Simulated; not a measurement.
Ge (diamond), relaxed and computed with several functionals (plane waves, PAW).

```tsv
functional	a (Å)	gap (eV)	B₀ by P(V) fit (GPa)
PBEsol	?	?	?
r²SCAN	5.672	0.37	71.0
PBE	5.762	none	58.5
LDA	5.621	none	71.7
```

### Question
What belongs in the gaps?

### Answer

- PBEsol, a (Å): 5.675
- PBEsol, gap (eV): none
- PBEsol, B₀ by P(V) fit (GPa): 67.1

All cells were relaxed under the symmetry of their starts (and spin orders); stability against distortions was not tested throughout. Scalar-relativistic: spin–orbit coupling is off unless named, which matters more the heavier the elements.

Potentials: the earlier of the program's two PAW sets. The files were generated under PBE; for other functionals the program regenerates the frozen cores, and for LDA and PBEsol the local potential too.

The program is a plane-wave DFT code.
